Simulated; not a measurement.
A starting guess for BiB:

```
CELL_PARAMETERS angstrom
      3.96325     0.00000     0.00000
     -1.98163     3.43228     0.00000
      0.00000     0.00000     6.49089
ATOMIC_POSITIONS crystal
  B  0.66667 0.33333 0.00000
  B  0.33333 0.66667 0.50000
  Bi 0.66667 0.33333 0.62520
  Bi 0.33333 0.66667 0.12520
```

**Question.** What pressure and largest force component does PBEsol in a plane-wave PAW code find here?

**Answer.** -5.8 GPa and 0.04 eV/Å.

**Question.** Cell and atoms are relaxed under the start's symmetry. What changes?

**Answer.** The volume shrinks by 8.4 % and the energy changes by -37 meV/atom; space group P6_3mc. Structure at the end of this first relaxation, on a coarse k-mesh:
```
CELL_PARAMETERS angstrom
      3.84190     0.00000     0.00000
     -1.92095     3.32718     0.00000
      0.00000     0.00000     6.32651
ATOMIC_POSITIONS crystal
  B  0.66667 0.33333 0.99995
  B  0.33333 0.66667 0.49995
  Bi 0.66667 0.33333 0.62525
  Bi 0.33333 0.66667 0.12525
```

The cell is a constructed one: a structure type filled with these elements; neither database checked (COD, Materials Project) lists it. Its standing as an ambient phase is unchecked. The cell was relaxed with PBEsol under the symmetry of its start; its stability against distortions is not shown here. Scalar-relativistic: spin–orbit coupling is off unless named, which matters more the heavier the elements.

Potentials: the later of the program's two PAW sets.
